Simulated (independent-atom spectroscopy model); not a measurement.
LaNi₃: electron backscattering and penetration

Material: LaNi₃, density 8.402 g/cm³ (from a cell in the Crystallography Open Database). Simulated by single-scattering Monte Carlo in a thick homogeneous target (6000 tracks per energy, so values carry statistical noise): Dirac partial-wave elastic cross sections of free atoms and continuous slowing down by the Joy-Luo formula, without straggling or secondary electrons. Tracks are followed down to 3 % of the beam energy or 100 eV, whichever is larger.

Beam tilt 45° from the normal.

```
beam (keV)  backscatter coefficient  mean exit energy / beam energy  depth holding 99 % of tracks (nm)  median deposition depth (nm)  radius holding 90 % of exits (nm)
        10                     0.44                            0.74                                340                            92                                200
        15                     0.46                            0.75                                650                           180                                380
        50                     0.46                            0.76                               4700                          1300                               2900
```

Run: 2.5 s of CPU time on 1 thread of Intel(R) Xeon(R) Processor @ 2.60GHz (shared host), peak memory 0.87 GiB.
